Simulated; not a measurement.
A starting guess for AlNi:

```yaml
crystal:
  lattice:
    - [1.48092, -4.50303, 0.00000]
    - [1.48092, 4.50303, 0.00000]
    - [0.00000, 0.00000, 3.71680]
  atoms:
    - { symbol: Al, position: [0.63900, 0.36100, 0.25000] }
    - { symbol: Ni, position: [0.91800, 0.08200, 0.25000], spin: 2.0 }
    - { symbol: Al, position: [0.36100, 0.63900, 0.75000] }
    - { symbol: Ni, position: [0.08200, 0.91800, 0.75000], spin: 2.0 }
```

### Question
What pressure and largest force component does DFT-PBE with PAW potentials find here?

### Answer
9.2 GPa and 0.79 eV/Å.

### Question
Cell and atoms are relaxed under the start's symmetry. What changes?

### Answer
The volume grows by 1.7 % and the energy changes by -104 meV/atom; space group Cmcm. Structure at the end of this first relaxation, on a 12×12×9 k-mesh:
```yaml
crystal:
  lattice:
    - [1.33950, -4.69301, 0.00000]
    - [1.33950, 4.69301, 0.00000]
    - [0.00000, 0.00000, 4.00872]
  atoms:
    - { symbol: Al, position: [0.65437, 0.34563, 0.25000] }
    - { symbol: Ni, position: [0.92043, 0.07957, 0.25000] }
    - { symbol: Al, position: [0.34563, 0.65437, 0.75000] }
    - { symbol: Ni, position: [0.07957, 0.92043, 0.75000] }
```

The start of the workflow was typed in or built on a structure type; neither database checked (COD, Materials Project) lists it. It is not the phase usual at ambient conditions (space group No. 221). The cell was relaxed with PBE under the symmetry of its start; its stability against distortions is not shown here. The workflow began spin-polarised and lost its moments.

Potentials: the later of the program's two PAW sets.
